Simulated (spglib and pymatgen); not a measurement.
## TaN in P-6m2

```cif
data_NTa
_chemical_formula_sum 'Ta1 N1'
_space_group_name_H-M_alt 'P-6m2'
_space_group_IT_number 187
_space_group_name_Hall 'P -6 2'
_cell_length_a 2.93994
_cell_length_b 2.93994
_cell_length_c 2.89018
_cell_angle_alpha 90.000
_cell_angle_beta 90.000
_cell_angle_gamma 120.000
loop_
_atom_site_label
_atom_site_type_symbol
_atom_site_symmetry_multiplicity
_atom_site_Wyckoff_symbol
_atom_site_fract_x
_atom_site_fract_y
_atom_site_fract_z
_atom_site_occupancy
Ta1 Ta 1 b 0.00000 0.00000 0.50000 1
N1 N 1 e 0.66667 0.33333 0.00000 1
```

### Question
Do the factor-group analysis of the Γ-point phonons.

### Answer
Point group -6m2, 2 atoms in the primitive cell, 6 modes. Γ = 2E' + 2A2''. Acoustic: E' + A2''. IR active: E' + A2''. Raman active: E'. Silent: none. (Labels as in phonopy's character tables, standard setting.)

### Question
Can this crystal be polar, piezoelectric or chiral, and how many independent tensor components has it?

### Answer
```
Item                                                                                   Result
------------------------  -------------------------------------------------------------------
Point group                                                                              -6m2
Centre of inversion                                                                        no
Chiral (Sohncke) group                                                                     no
Spontaneous polarisation                                                            forbidden
Dielectric tensor                                       2 independent; non-zero ε11, ε22, ε33
Piezoelectric tensor                                    1 independent; non-zero d16, d21, d22
Elastic tensor            5 independent; non-zero C11, C12, C13, C22, C23, C33, C44, C55, C66
```

(Cartesian frame: a along x, b in the xy plane; Voigt indices.)

Coordinates from mp-1459 of the Materials Project (computed, not measured). By spglib and pymatgen, symprec 0.01 Å.
